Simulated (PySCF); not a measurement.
A molecule has these computed properties:

orbital gap (M06-2X/def2-TZVPD, PySCF; gas phase, geometry PBE0-D3(BJ)/def2-TZVP): 9.05 eV
mean static polarisability (M06-2X/def2-TZVPD, PySCF; gas phase, geometry PBE0-D3(BJ)/def2-TZVP): 47.9 bohr³
highest occupied level (M06-2X/def2-TZVPD, PySCF; gas phase, geometry PBE0-D3(BJ)/def2-TZVP): -8.62 eV
highest occupied level (PBE/def2-TZVPD, PySCF; gas phase, geometry PBE0-D3(BJ)/def2-TZVP): -6.33 eV
dipole moment (M06-2X/def2-TZVPD, PySCF; gas phase, geometry PBE0-D3(BJ)/def2-TZVP): 1.50 D
mean static polarisability (PBE/def2-TZVPD, PySCF; gas phase, geometry PBE0-D3(BJ)/def2-TZVP): 50.0 bohr³
orbital gap (PBE/def2-TZVPD, PySCF; gas phase, geometry PBE0-D3(BJ)/def2-TZVP): 4.91 eV
dipole moment (PBE/def2-TZVPD, PySCF; gas phase, geometry PBE0-D3(BJ)/def2-TZVP): 1.34 D

Problem. Which substance is it?
A) C2H3Br (SMILES C=CBr)
B) C2H2Cl (SMILES [CH]=CCl, multiplicity 2)
C) Br2Ga+ (SMILES [Br][Ga+][Br])
D) Br2Sn (SMILES [Br][Sn][Br])

Solution. A, C2H3Br (SMILES C=CBr). The others differ: Br2Ga+ (SMILES [Br][Ga+][Br]) has highest occupied level -13.41 eV (PBE/def2-TZVPD, PySCF; gas phase, geometry ωB97X-D3(BJ)/def2-SVP) and mean static polarisability 63.6 bohr³ (PBE/def2-TZVPD, PySCF; gas phase, geometry ωB97X-D3(BJ)/def2-SVP); Br2Sn (SMILES [Br][Sn][Br]) has dipole moment 3.04 D (PBE/def2-TZVPD, PySCF; gas phase, geometry PBE-D3(BJ)/def2-SVP) and mean static polarisability 94.2 bohr³ (PBE/def2-TZVPD, PySCF; gas phase, geometry PBE-D3(BJ)/def2-SVP); C2H2Cl (SMILES [CH]=CCl, multiplicity 2) has dipole moment 0.83 D (PBE/def2-TZVPD, PySCF) and dipole moment 1.02 D (M06-2X/def2-TZVPD, PySCF).
